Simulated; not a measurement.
Data:

YN:
```
CELL_PARAMETERS angstrom
      0.00000     2.44791     2.44791
      2.44791     0.00000     2.44791
      2.44791     2.44791     0.00000
ATOMIC_POSITIONS crystal
  N  0.00000 0.00000 0.00000
  Y  0.50000 0.50000 0.50000
```

This is the r²SCAN-relaxed structure.

All from DFT-r²SCAN with PAW potentials, unless another level is named. Give the formation energy from the elements (no fitted shifts).

-1971 meV/atom.

And the HSE06 gap on the r²SCAN cell?

1.10 eV.

Predict the hole effective mass, band 2 of 3 at the edge.

1.1 along [100], 0.39 along [110], 0.49 along [111] (mₑ).

Next, the hole effective mass, band 3 of 3 at the edge?

0.17 along [100], 0.23 along [110], 0.27 along [111] (mₑ).

Next, the smallest direct gap on the standard path?

0.98 eV.

And the weight of the conduction-edge state by species (Voronoi cells)?

Y 67 %, N 33 %.

Space group Fm-3m (rock salt). The cell was relaxed with r²SCAN under the symmetry of its start. The run is not spin-polarised. The references are the lowest solids computed at this level, not always the standard phases (solids in place of the gases). Spin–orbit coupling is left out wherever it is not named.

Potentials: the later of the program's two PAW sets.
